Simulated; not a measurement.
Si₂Mo — quadrupolar parameters

The cell is a Materials Project structure (computed, not necessarily an observed phase), atoms as given.

```
Si Mo
1.0
    -1.60213    1.60213    3.90810
     1.60213   -1.60213    3.90810
     1.60213    1.60213   -3.90810
Si Mo
2 1
Direct
  0.66457 0.66457 0.00000
  0.33543 0.33543 0.00000
  0.00000 0.00000 0.00000
```

Sites (sets of like atoms) are named by element and the number of their first atom in this list.

Method: Kohn–Sham DFT, PBE, plane waves and PAW, scalar-relativistic, 420 eV cutoff, Γ-centred 13×13×13 k-points, Fermi–Dirac smearing 0.05 eV.

V_zz is the principal component of the electric field gradient with the largest magnitude, η = (V_xx − V_yy)/V_zz and C_Q = eQV_zz/h.

⁹⁷Mo: I = 5/2, Q = 255.0 mb. Nuclear quadrupole moments: year-2017 set (Pyykkö).

| site | atoms (order as listed) | first shell | V_zz (10²¹ V/m²) | η | C_Q (MHz) |
| --- | --- | --- | --- | --- | --- |
| Si | 1, 2 | 5 Si at 2.57–2.63 Å, 5 Mo at 2.61–2.62 Å | -1.19 | 0.00 | – |
| Mo | 3 | 10 Si at 2.61–2.62 Å | -6.74 | 0.00 | -41.5 |

An axis of threefold or higher order runs through Si and Mo, so V_zz lies along it and η is zero.

Si has no stable isotope with a ground-state quadrupole moment in the table, so no C_Q is given.

At this cell the principal stresses reach 5 GPa in size with PBE, which can matter for small gradients. The run finds no gap above 0.1 eV (a metal, or nearly one), so the gradients can move by 10 % or more with the k-mesh. Without spin–orbit coupling (the program notes it for Mo) the gradients can shift by some per cent, and by up to a factor of two, as the program warns.

The run took 11 s of wall time (11 s of CPU time) and 0.42 GiB at its peak, on 1 thread of Arm Neoverse V2 (aarch64; 28 cores open to the job, memory cap 3.0 GiB, no GPU), a shared host with a load of 0.8 a core.
